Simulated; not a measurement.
Ti2CClF:
```yaml
crystal:
  lattice:
    - [3.13030, 0.00000, 0.00000]
    - [-1.56515, 2.71092, 0.00000]
    - [0.00000, 0.00000, 37.00000]
  atoms:
    - { symbol: F, position: [0.00000, 0.00000, 0.43077] }
    - { symbol: Ti, position: [0.33333, 0.66667, 0.46348] }
    - { symbol: C, position: [0.66667, 0.33333, 0.49322] }
    - { symbol: Ti, position: [0.00000, 0.00000, 0.52347] }
    - { symbol: Cl, position: [0.33333, 0.66667, 0.56923] }
```
The layer is periodic in x and y and isolated along z.

Relaxed with r²SCAN+D4.

**Question.** All from r²SCAN+D4 (plane waves, PAW), unless another level is named. Give the electronic character.

**Answer.** metallic.

**Question.** Predict the work function.

**Answer.** 4.47 from the upper, 4.65 eV from the lower vacuum level.

Space group P3m1 (Janus MXene-type). The layer was typed in or built on a layer type; whether it exists free-standing was not checked. The cell was relaxed with r²SCAN+D4 under the symmetry of its start; whether a distortion lowers the energy is not shown. The run is not spin-polarised. Without spin polarisation and U, an open-shell compound can come out a false metal.

Potentials: the later of the program's two PAW sets.
